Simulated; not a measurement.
SiBi2O5 in space group Cmcm (No. 63; Pearson symbol oS32) at seven volumes, DFT-r²SCAN with PAW potentials, shape and atoms relaxed at each. One row is withheld.

```csv
V (Å³/atom),P (GPa),gap on the k-mesh (eV)
12.533,12.65,3.17
12.946,?,?
13.360,3.49,3.26
13.773,-0.01,3.29
14.186,-2.86,3.31
14.599,-5.17,3.31
15.012,-6.95,3.31
```

**Question.** Fit the shown pressures and predict the withheld one.

**Answer.** P = (3/2)B₀(x^(7/2) − x^(5/2))[1 + (3/4)(B′ − 4)(x − 1)] with x = (V₀/V)^(2/3). Least squares on the six rows gives V₀ = 13.773 Å³/atom, B₀ = 103 GPa, B′ = 5.56. At V = 12.946, x = 1.0421 and P = 7.58 GPa. The run itself gave 7.68 GPa.

**Question.** Do the same for the gap.

**Answer.** A parabola in y = ln(V/V₀) gives E_g = 3.29 + (0.7)y + (-6)y² eV; at y = -0.0619 that is 3.22 eV. The run gave 3.22 eV.

The start of the workflow was typed in or built on a structure type; neither database checked (COD, Materials Project) lists it. Whether it is the stable phase at ambient conditions was not checked. The r²SCAN relaxation kept the symmetry of its start; whether a distortion lowers the energy is not shown. Spin–orbit coupling is left out wherever it is not named.

Potentials: the earlier of the program's two PAW sets. The files were generated under PBE; for other functionals the program regenerates the frozen cores, and for LDA and PBEsol the local potential too.
